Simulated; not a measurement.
Input:

Input:
```yaml
crystal:
  lattice:
    - [-1.6585001921, 2.0265248049, 2.0271769496]
    - [1.6585001921, -2.0265248049, 2.0271769496]
    - [1.6585001921, 2.0265248049, -2.0271769496]
  atoms:
    - { symbol: Sn, position: [0.0, 0.0, 0.0] }
kpoints:
  mp_grid: { grid: [16, 16, 16] }
hamiltonian:
  xc: r2scan
  pseudopotentials: { kind: paw }
scf:
  occupations: { method: gaussian, width: 0.1 }
relax:
  f_tol: 0.002
  max_steps: 60
  cell: { stress_tol: 0.008 }
output: { eigenvalues: true }
```

Output (shortened):

```
Pseudopotential: Sn, paw, valence charge 14
Functional definition: r2SCAN
Crystal: 1 atoms, lattice volume = 27.253 Å³
Basis set: ecut = 500 eV, 695 PW (Γ), exchange–correlation on 100×100×100 points (64 copies of the dense FFT grid, shifted against one another)
Bands: 11, of which v1, the nominal top of the filled ones, is band 7 counted from 1 (6 counted from 0)
Symmetry: 8 space group operations
Space group: Immm (ITA 71), of the structure as read, at distance tolerance 3.0e-5 Å
k-points: 621 of 4096
SCF iter   1: F=—  HF=-6038.404356 eV  |F-HF|=—  |Δ(HF+E_count)|=         —  Δρ=4.67e-3  dr2=2.62e-3  dr2_τ=2.60e-4  ethr=1.77e-3  ⟨swp⟩=5.0  Hψ=40804  notcnv=0
preconditioner: auto → none
SCF iter   2: F=—  HF=-6038.410936 eV  |F-HF|=—  |Δ(HF+E_count)|=   6.58e-3  Δρ=2.31e-3  dr2=7.11e-4  dr2_τ=1.97e-5  ethr=1.87e-5  ⟨swp⟩=2.1  Hψ=17223  notcnv=0  defer=132
SCF iter   3: F=—  HF=-6038.411355 eV  |F-HF|=—  |Δ(HF+E_count)|=   4.18e-4  Δρ=4.38e-4  dr2=2.60e-5  dr2_τ=1.69e-6  ethr=5.08e-6  ⟨swp⟩=2.2  Hψ=8552  notcnv=0  defer=132
SCF iter   4: F=—  HF=-6038.411368 eV  |F-HF|=—  |Δ(HF+E_count)|=   1.32e-5  Δρ=2.88e-5  dr2=1.46e-7  dr2_τ=1.71e-9  ethr=1.86e-7  ⟨swp⟩=2.7  Hψ=10926  notcnv=0  defer=132
iter 5 did not close the SCF: its close was put off for the readings that it lacked (scf_convergence_deferred on its scf_iter line)
SCF iter   5: F=-6038.411369 eV  HF=-6038.411369 eV  |F-HF|=2.72e-8  |Δ(HF+E_count)|=   5.61e-7  Δρ=6.79e-6  dr2=1.25e-8  dr2_τ=3.75e-10  ethr=1.04e-9  ⟨swp⟩=2.2  Hψ=10835  notcnv=0  defer=132
SCF iter   6: F=-6038.411369 eV  HF=-6038.411369 eV  |F-HF|=1.76e-9  |Δ(HF+E_count)|=   3.12e-8  Δρ=1.67e-6  dr2=7.92e-10  dr2_τ=2.16e-11  ethr=8.96e-11  ⟨swp⟩=3.5  Hψ=24083  notcnv=0
SCF 1 converged in 6 iterations: F = -6038.411369 eV  dr2 = 7.92e-10
relax step   1: F+E_penalty+E_count = -6038.41136870 eV  Δ(F+E_penalty+E_count) = +0.000e0 eV  max|allowed force component| = 0.000e0 eV/Å  Δτ_max = 0.0000 Å  P = -0.163 GPa  Ω = 27.253 Å³  (6 SCF iters, dr2 threshold 1.00e-7 eV, accepted)
Crystal: 1 atoms, lattice volume = 27.156 Å³
iter 1 solved again at ethr=7.74e-9 eV; its pass at ethr=3.10e-3 eV (dr2=1.08e-6 eV) is discarded
SCF iter   1: F=—  HF=-6038.411288 eV  |F-HF|=—  |Δ(HF+E_count)|=         —  Δρ=3.87e-5  dr2=3.48e-7  dr2_τ=2.95e-5  ethr=7.74e-9  ⟨swp⟩=3.5  Hψ=60809  notcnv=0
preconditioner: auto → none
SCF iter   2: F=—  HF=-6038.411415 eV  |F-HF|=—  |Δ(HF+E_count)|=   1.27e-4  Δρ=3.89e-5  dr2=2.68e-7  dr2_τ=2.53e-9  ethr=2.49e-9  ⟨swp⟩=2.8  Hψ=12250  notcnv=0
SCF iter   3: F=-6038.411416 eV  HF=-6038.411416 eV  |F-HF|=5.80e-8  |Δ(HF+E_count)|=   3.29e-7  Δρ=1.71e-5  dr2=4.80e-8  dr2_τ=3.43e-10  ethr=6.83e-10  ⟨swp⟩=4.0  Hψ=36540  notcnv=0
SCF 2 converged in 3 iterations: F = -6038.411416 eV  dr2 = 4.80e-8
relax step   2: F+E_penalty+E_count = -6038.41141572 eV  Δ(F+E_penalty+E_count) = -4.702e-5 eV  max|allowed force component| = 0.000e0 eV/Å  Δτ_max = 0.0000 Å  P = +0.023 GPa  Ω = 27.156 Å³  energy of the carried Pulay correction = +2.789e-6 eV  (3 SCF iters, …
Crystal: 1 atoms, lattice volume = 27.168 Å³
iter 1 solved again at ethr=6.00e-10 eV; its pass at ethr=3.10e-3 eV (dr2=8.40e-8 eV) is discarded
SCF iter   1: F=—  HF=-6038.411414 eV  |F-HF|=—  |Δ(HF+E_count)|=         —  Δρ=1.40e-5  dr2=3.67e-8  dr2_τ=4.61e-7  ethr=6.00e-10  ⟨swp⟩=2.1  Hψ=57504  notcnv=0
preconditioner: auto → none
SCF iter   2: F=—  HF=-6038.411416 eV  |F-HF|=—  |Δ(HF+E_count)|=   1.80e-6  Δρ=5.21e-6  dr2=5.29e-9  dr2_τ=2.06e-10  ethr=2.62e-10  ⟨swp⟩=2.0  Hψ=11197  notcnv=0
SCF iter   3: F=-6038.411416 eV  HF=-6038.411416 eV  |F-HF|=9.48e-10  |Δ(HF+E_count)|=   7.22e-9  Δρ=1.50e-6  dr2=5.44e-10  dr2_τ=1.37e-11  ethr=1.37e-11  ⟨swp⟩=5.7  Hψ=30017  notcnv=0
SCF 3 converged in 3 iterations: F = -6038.411416 eV  dr2 = 5.44e-10
relax step   3: F+E_penalty+E_count = -6038.41141626 eV  Δ(F+E_penalty+E_count) = -5.406e-7 eV  max|allowed force component| = 0.000e0 eV/Å  Δτ_max = 0.0000 Å  P =  0.000 GPa  Ω = 27.168 Å³  energy of the carried Pulay correction = +2.440e-6 eV  (3 SCF iters, …
Crystal: 1 atoms, lattice volume = 27.168 Å³
iter 1 solved again at ethr=6.72e-8 eV; its pass at ethr=3.10e-3 eV (dr2=9.41e-6 eV) is discarded
SCF iter   1: F=—  HF=-6038.411414 eV  |F-HF|=—  |Δ(HF+E_count)|=         —  Δρ=1.78e-6  dr2=6.35e-10  dr2_τ=2.47e-10  ethr=6.72e-8  ⟨swp⟩=3.3  Hψ=60209  notcnv=0
preconditioner: auto → none
SCF iter   2: F=—  HF=-6038.411414 eV  |F-HF|=—  |Δ(HF+E_count)|=   8.94e-8  Δρ=1.13e-6  dr2=2.28e-10  dr2_τ=5.72e-12  ethr=4.53e-12  ⟨swp⟩=2.9  Hψ=13169  notcnv=0
SCF iter   3: F=—  HF=-6038.411414 eV  |F-HF|=—  |Δ(HF+E_count)|=  3.77e-10  Δρ=3.73e-7  dr2=3.39e-11  dr2_τ=5.90e-13  ethr=1.63e-12  ⟨swp⟩=2.0  Hψ=10532  notcnv=0
SCF iter   4: F=—  HF=-6038.411414 eV  |F-HF|=—  |Δ(HF+E_count)|=  4.73e-11  Δρ=1.51e-7  dr2=4.25e-12  dr2_τ=6.60e-14  ethr=2.42e-13 (applied; sched 1.00e-12)  ⟨swp⟩=2.7  Hψ=10355  notcnv=0
SCF iter   5: F=-6038.411414 eV  HF=-6038.411414 eV  |F-HF|=9.09e-13  |Δ(HF+E_count)|=  6.37e-12  Δρ=1.05e-8  dr2=3.12e-14  dr2_τ=5.65e-16  ethr=1.00e-12  ⟨swp⟩=3.6  Hψ=28702  notcnv=0
SCF 4 converged in 5 iterations: F = -6038.411414 eV  dr2 = 3.12e-14
relax step   4: F+E_penalty+E_count = -6038.41141381 eV  Δ(F+E_penalty+E_count) = +2.448e-6 eV  max|allowed force component| = 0.000e0 eV/Å  Δτ_max = 0.0000 Å  P =  0.000 GPa  Ω = 27.168 Å³  stress off target by 4.19e-3 GPa  SCF on the basis re-selected at …
basis re-selected at this cell: Δ(F+E_penalty+E_count) = +2.448e-6 eV, ΔP =  0.000 GPa vs the last step
SCF converged after 5 iterations
Stability not checked: this state was not tested for a lower state beside it, because too few of the mixer's solves of this state at the end of the SCF gave a …
Free energy (F): -6038.411414 eV
Harris-Foulkes:  -6038.411414 eV  (|F-HF|=9.09e-13)
Internal energy: -6038.408966 eV  (E = F + TS)
E sigma→0 (E₀):  -6038.410190 eV
Entropy (-TS):   -0.002448 eV (-2.448 meV/atom)
Fermi energy:    10.792468 eV
--- Per-component energies (eV) ---
  E_band       = -90.219531
  E_kinetic    = 185.745842
  E_local      = -827.629817  (includes V_loc(G=0)·N_el)
  E_nonlocal   = -33.124192
  E_hartree    = 522.202705
  E_xc         = -374.976193
  E_vxc        = -104.916760  (∫ρ·V_xc dr)
  E_paw        = -4157.764104  (= ΣΔE_a)
  E_vpaw       = -361.450216  (= ΣTr[D̂ρ^β])
  E_aug_tail   =  0.000000  (compensation charges beyond the density's cutoff)
  E_vtau       = 6.750210  (kinetic-family band-sum trace: ∫τ·v_τ [+ j·A + Jᵃ·Aᵃ] dr)
  E_ewald      = -1353.598527
  E_core_change = 0.735320  (= ΣΔE_core)
  E_smearing   = -0.002448  (= −TS)
  E_closure    = 0.000000  (closes the sum)
  Σ components = -6038.411414   (vs F -6038.411414, Δ=0.00e0)
  [band-id]    e_kinetic+e_local+e_nonlocal+2·e_hartree+e_vxc+e_vpaw+e_augmentation_tail+e_vtau = -90.219523   (vs E_band -90.219531, Δ=8.07e-6)
--- Forces (eV/Å), atoms counted from 1 ---
  atom   1  Sn     0.00000000     0.00000000     0.00000000
  max |Σ_I F_I| component: 0.00e0 eV/Å
--- Stress (GPa, compression-positive) ---
       -0.004192       0.000000       0.000000
        0.000000       0.003620       0.000000
        0.000000       0.000000      -0.000506
  P = ⅓ Tr σ = -0.0004 GPa (-0.004 kbar)
--- Band table (eV; the first three rows and the last of 621) ---
  k-point 0: bands = ["-11.5593", "-11.4747", "-11.4747", "-11.4711", "-11.3490", "-0.8867", "17.9759", "17.9763", "20.8195", "21.4166", "23.1213"]
  k-point 1: bands = ["-11.5546", "-11.4750", "-11.4737", "-11.4656", "-11.3514", "-0.7879", "17.6243", "17.7342", "20.1040", "21.8086", "23.0272"]
  k-point 2: bands = ["-11.5457", "-11.4770", "-11.4664", "-11.4493", "-11.3578", "-0.4912", "16.8878", "17.0264", "18.4609", "21.7864", "22.0559"]
  k-point 620: bands = ["-11.5964", "-11.5263", "-11.3169", "-11.3168", "-11.2822", "7.4559", "8.9873", "8.9899", "13.4640", "14.2356", "17.2607"]
--- Relaxed structure (3 steps of the walk, 3 accepted, 1 SCFs on fresh bases) ---
  F+E_penalty+E_count = -6038.41141381 eV   max|allowed force component| = 0.000e0 eV/Å   (the final SCF, on the basis selected at the relaxed cell)
  cell:  # Å, volume = 27.1683 Å³
    - [-1.6562242323773848, 2.0249163385062094, 2.025235184509098]
    - [1.6562242323773848, -2.0249163385062094, 2.025235184509098]
    - [1.6562242323773848, 2.0249163385062094, -2.025235184509098]
  atoms:
    - { symbol: Sn, position: [0.0, 0.0, 0.0] }
```

Cost: roughly 70 core-seconds on shared cores.

Space group I4/mmm (body-centred tetragonal) at a loose tolerance. The two longer axes differ slightly, so the run read the cell as orthorhombic, Immm, and relaxed it with that lower symmetry. This is a known high-pressure phase of the composition, computed here at zero pressure and temperature. The r²SCAN relaxation kept the symmetry of its start; its stability against distortions is not shown here. Spin–orbit coupling is left out wherever it is not named.

Potentials: the later of the program's two PAW sets.

The program is a plane-wave DFT code.
